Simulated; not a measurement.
KNbO3:
```
CELL_PARAMETERS angstrom
      3.97535     0.00000     0.00000
      0.00000     3.97535     0.00000
      0.00000     0.00000     4.10736
ATOMIC_POSITIONS crystal
  Nb 0.50000 0.50000 0.45237
  K  0.00000 0.00000 0.93524
  O  0.50000 0.50000 0.90161
  O  0.50000 0.00000 0.40839
  O  0.00000 0.50000 0.40839
```

x, y and z are the axes in which the lattice vectors are written.

Task: Give the high-frequency dielectric tensor and the Born effective charge tensors of the independent atoms from DFPT, r²SCAN (plane waves, PAW).

Result: 
ε∞:
```
5.40  0.00  0.00
0.00  5.40  0.00
0.00  0.00  4.42
```
Z* of atom 1 (Nb), rows: field, columns: displacement, in e:
```
8.86  0.00  0.00
0.00  8.86  0.00
0.00  0.00  6.62
```
Z* of atom 2 (K), rows: field, columns: displacement, in e:
```
1.13  0.00  0.00
0.00  1.13  0.00
0.00  0.00  1.18
```
Z* of atom 3 (O), rows: field, columns: displacement, in e:
```
-1.49   0.00   0.00
 0.00  -1.49   0.00
 0.00   0.00  -5.02
```
Z* of atom 4 (O), rows: field, columns: displacement, in e:
```
-1.70   0.00   0.00
 0.00  -6.79   0.00
 0.00   0.00  -1.39
```

Static charges for comparison (Bader): Nb1 +2.86, K2 +0.84, O3 -1.20, O4 -1.25 e. Born charges measure polarisation by displacement and can exceed these by far.

Space group P4mm. This is a known high-temperature phase of the composition, computed here at zero pressure and temperature. The r²SCAN relaxation kept the symmetry of its start. At this level the phase is dynamically unstable (imaginary phonons). No spin polarisation was allowed. Spin–orbit coupling is left out wherever it is not named.

Potentials: the later of the program's two PAW sets.
